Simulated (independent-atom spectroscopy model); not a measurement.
## Ba₂HfS₄: photoelectron survey

Material: Ba₂HfS₄, density 4.977 g/cm³ (from a DFT-relaxed cell). Simulated without chemical shifts from Dirac-Slater cross sections, dipole angular factors and TPP-2M paths; analyser transmission is flat. The TPP-2M gap parameter is set to 0, which shortens the paths if the solid is an insulator. Listed are full shells bound by more than 14 eV, with kinetic energy above 150 eV and area above 1 % of the strongest (a doublet is listed only if both partners pass the cuts on binding and kinetic energy, and then whole if its stronger partner passes 1 %); Auger lines and the 2s levels of N, O and F are left out, and shallow levels are bands in real solids.

Conditions: photon energy 1253.6 eV, 54.7° between source and analyser.

```
binding energy (eV)  assignment  relative intensity
               14.2    Hf 4f7/2                18.5
               14.8    Ba 5p3/2                 2.8
               15.9    Hf 4f5/2                14.6
               17.0    Ba 5p1/2                 1.4
               29.9    Hf 5p3/2                 2.3
               30.3       Ba 5s                 1.4
               38.0    Hf 5p1/2                 1.0
               64.2       Hf 5s                 1.1
               89.9    Ba 4d5/2                25.6
               92.6    Ba 4d3/2                17.6
              162.5     S 2p3/2                17.4
              163.6     S 2p1/2                 8.9
              178.6    Ba 4p3/2                16.9
              192.0    Ba 4p1/2                 8.0
              211.5    Hf 4d5/2                27.4
              220.0    Hf 4d3/2                18.6
              230.9        S 2s                18.5
              253.5       Ba 4s                 6.6
              380.7    Hf 4p3/2                12.5
              438.2    Hf 4p1/2                 4.7
              538.0       Hf 4s                 3.9
              780.5    Ba 3d5/2               100.0
              795.7    Ba 3d3/2                67.2
```

Task: How do the shares of the listed intensity compare with the atomic fractions?

Result: Ba: 62.3 % of the intensity, 28.6 % of the atoms; Hf: 26.4 % of the intensity, 14.3 % of the atoms; S: 11.3 % of the intensity, 57.1 % of the atoms. Subshell cross sections and mean free paths differ from peak to peak.
